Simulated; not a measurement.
TiO₂ (rutile, P4_2/mnm) at seven volumes, r²SCAN in a plane-wave PAW code, shape and atoms relaxed at each. One row is withheld.

```tsv
V (Å³/atom)	P (GPa)	gap on the k-mesh (eV)
9.466	27.29	2.37
9.778	16.59	2.31
10.090	7.56	2.26
10.402	0.00	2.22
10.714	?	?
11.026	-11.40	2.20
11.339	-15.43	2.22
```

Question: Fit the shown pressures and predict the withheld one.

Answer: P = (3/2)B₀(x^(7/2) − x^(5/2))[1 + (3/4)(B′ − 4)(x − 1)] with x = (V₀/V)^(2/3). Least squares on the six rows gives V₀ = 10.404 Å³/atom, B₀ = 226 GPa, B′ = 5.23. At V = 10.714, x = 0.9806 and P = -6.15 GPa. The run itself gave -6.29 GPa.

Question: Do the same for the gap.

Answer: A parabola in y = ln(V/V₀) gives E_g = 2.22 + (-0.8)y + (8)y² eV; at y = 0.0294 that is 2.21 eV. The run gave 2.20 eV.

The r²SCAN relaxation kept the symmetry of its start. The run is not spin-polarised.

Potentials: the later of the program's two PAW sets.
